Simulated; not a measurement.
Se:
Space group R-3m, hexagonal axes (No. 166); a = b = 3.9488 Å, c = 4.7044 Å, α = β = 90.00°, γ = 120.00°

```
atom  site  symmetry       x       y       z
----  ----  --------  ------  ------  ------
Se      3b       -3m  0.0000  0.0000  0.5000
```
(The calculation used a cell of 1 atom; values per cell refer to that cell.)

Relaxed with LDA.

Problem. Which orbitals make up the states near the Fermi level in plane-wave PAW LDA?

Solution. Within 0.5 eV of the Fermi level: Se 4p 93 %. Projections are on Löwdin-orthogonalised atomic valence shells; empty p or d shells of many metals are not among them.

Problem. Tabulate the density of states.

Solution. States/eV per cell of 1 atom, in 0.25 eV bins, energy from the Fermi level. The filled band of mainly Se 4s character lies below the range of the table.

```
E (eV)  total  Se 4p  Se 4s
------  -----  -----  -----
-7.85    0.00   0.00   0.00
-7.60    0.00   0.00   0.00
-7.35    0.09   0.09   0.00
-7.10    0.18   0.18   0.00
-6.85    0.25   0.25   0.00
-6.60    0.31   0.30   0.01
-6.35    0.37   0.36   0.01
-6.10    0.43   0.41   0.01
-5.85    0.49   0.48   0.01
-5.60    0.60   0.58   0.02
-5.35    0.74   0.72   0.02
-5.10    0.75   0.72   0.02
-4.85    0.76   0.73   0.02
-4.60    0.74   0.71   0.03
-4.35    0.75   0.72   0.03
-4.10    0.73   0.69   0.03
-3.85    0.73   0.69   0.03
-3.60    0.70   0.67   0.03
-3.35    0.63   0.59   0.03
-3.10    0.61   0.57   0.03
-2.85    0.57   0.53   0.03
-2.60    0.56   0.52   0.03
-2.35    0.54   0.49   0.03
-2.10    0.52   0.48   0.03
-1.85    0.52   0.48   0.03
-1.60    0.50   0.46   0.03
-1.35    0.50   0.46   0.03
-1.10    0.49   0.45   0.03
-0.85    0.49   0.45   0.03
-0.60    0.49   0.45   0.03
-0.35    0.49   0.45   0.03
-0.10    0.48   0.45   0.02
0.15     0.48   0.45   0.02
0.40     0.50   0.47   0.02
0.65     0.50   0.47   0.02
0.90     0.52   0.49   0.02
1.15     0.54   0.51   0.02
1.40     0.59   0.57   0.01
1.65     0.63   0.61   0.01
1.90     0.62   0.60   0.01
2.15     0.60   0.58   0.01
2.40     0.59   0.57   0.01
2.65     0.63   0.57   0.01
2.90     0.62   0.54   0.00
3.15     0.53   0.42   0.00
3.40     0.44   0.30   0.00
3.65     0.38   0.23   0.00
3.90     0.31   0.14   0.00
4.15     0.31   0.12   0.00
4.40     0.26   0.05   0.00
4.65     0.24   0.00   0.00
```

The start of the workflow was typed in or built on a structure type; the Crystallography Open Database copy checked does not list it. It is not the phase usual at ambient conditions (space group No. 152). The cell lies within 0.15 Å of space group Pm-3m (simple cubic). The LDA relaxation kept the symmetry of its start; whether a distortion lowers the energy is not shown. The volume moved by -22 % from the start of the relaxation. Scalar-relativistic: spin–orbit coupling is off unless named, which matters more the heavier the elements.

Potentials: the earlier of the program's two PAW sets. The files were generated under PBE; for other functionals the program regenerates the frozen cores, and for LDA and PBEsol the local potential too.
